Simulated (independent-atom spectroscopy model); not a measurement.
## X-ray reflectivity of Co / MgO

Simulated: specular X-ray reflectivity by Parratt recursion with Névot-Croce roughness and Henke factors; no beam divergence or background; θ is the grazing angle of incidence, not 2θ. Photon energy 8047.8 eV; layers from the top.

```
layer  density (g/cm³)  thickness (nm)  roughness of its top (nm)
   Co             7.66            4.19                       0.95
  MgO             3.58       substrate                       0.24
```

(θ (°), log₁₀ R): (0.100, -0.04), (0.150, -0.06), (0.200, -0.09), (0.250, -0.14), (0.300, -0.54), (0.350, -0.80), (0.400, -1.00), (0.450, -1.18), (0.500, -1.36), (0.550, -1.53), (0.600, -1.71), (0.650, -1.90), (0.700, -2.09), (0.750, -2.30), (0.800, -2.52), (0.850, -2.77), (0.900, -3.05), (0.950, -3.37), (1.000, -3.75), (1.050, -4.25), (1.100, -4.92), (1.150, -5.14), (1.200, -4.70), (1.250, -4.43), (1.300, -4.29), (1.350, -4.22), (1.400, -4.19), (1.450, -4.20), (1.500, -4.24), (1.550, -4.29), (1.600, -4.36), (1.650, -4.44), (1.700, -4.53), (1.750, -4.62), (1.800, -4.72), (1.850, -4.82), (1.900, -4.91), (1.950, -4.99), (2.000, -5.06), (2.050, -5.12)

The reflectivity stays below one half from 0.3° on. Away from its ends the grid shows 1 minimum deeper than 0.02 in log₁₀ R, and log₁₀ R is -5.1 at 2.05°.
